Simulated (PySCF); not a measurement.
# Data sheet of C2H7Al (SMILES [CH3][AlH][CH3])

```tsv
quantity	value	level	conditions
dipole moment	0.68 D	PBE/def2-TZVPD, PySCF	[1]
dipole moment	0.65 D	PBE0/def2-TZVPD, PySCF	[1]
highest occupied level	-6.51 eV	PBE/def2-TZVPD, PySCF	[1]
highest occupied level	-7.78 eV	PBE0/def2-TZVPD, PySCF	[1]
mean static polarisability	58.5 bohr³	PBE/def2-TZVPD, PySCF	[1]
mean static polarisability	55.8 bohr³	PBE0/def2-TZVPD, PySCF	[1]
orbital gap	4.89 eV	PBE/def2-TZVPD, PySCF	[1]
orbital gap	6.94 eV	PBE0/def2-TZVPD, PySCF	[1]
```

[1] gas phase, geometry ωB97X-D3(BJ)/def2-SVP.

Levels differ between rows, so values are not all on one footing.
